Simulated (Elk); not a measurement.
Bonding profile in CaMg

```
Ca Mg
1.0
     1.82875    1.05583    5.65289
    -1.82875    1.05583    5.65289
     0.00000   -2.11166    5.65289
Ca Mg
1 1
Cartesian
  0.0000 0.0000 0.0000
  0.0000 0.0000 8.4793
```

Atoms are numbered in the order listed.

The conventional cell has a = 3.657 Å, b = 3.657 Å, c = 16.959 Å, α = 90.00°, β = 90.00°, γ = 120.00°. Around Ca (atom 1) lie 6 Mg at 3.53 Å and 6 Ca at 3.66 Å. Mg (atom 2) is surrounded by 6 Ca at 3.53 Å and 6 Mg at 3.66 Å.

Structure from Materials Project entry mp-1039368 (possibly hypothetical), not relaxed further.

The calculation used Elk 11.2.3 with local patches, DFT, PBE, all-electron APW+lo, Dirac cores, scalar-relativistic bands.

Settings: a Γ-centred 9×9×9 k mesh, Fermi–Dirac smearing of 0.0272 eV, R·Kmax = 8 on the mean sphere radius, lmax = 10, no spin polarisation; local orbitals for empty d or f shells were added to the species files; no run of a second program bears this one out, and levels, gaps and moments can depend on Elk's basis and start.

The line runs from the nucleus of Ca1 to its nearest neighbour, Mg2 or a periodic image of it, 3.528 Å away.

Sphere radii: Ca 2.40, Mg 2.20 bohr.

The ELF can kink where the line crosses a sphere's surface.

**Question.** Where is the density lowest on the line, and how low?

**Answer.** 0.07 e/Å³, about 1.61 Å from Ca1, where the ELF is 0.22.

The profile (rows next to the minimum left out):

```
x (Å)  density (e/Å³)   ELF
0.120             253  0.75
0.359             7.1  0.15
0.598            3.17  0.87
0.837           0.878  0.74
1.076           0.231  0.22
2.272          0.0919  0.41
2.512           0.116  0.07
2.751           0.302  0.09
2.990            2.13  0.70
3.229            18.2  0.86
```

Timing: the Elk run behind this (2 atoms in its input) took 1.9 min on one thread of Arm Neoverse N1. Launch command: `OMP_NUM_THREADS=1 elk`. The host was shared with other jobs, which can slow a run.
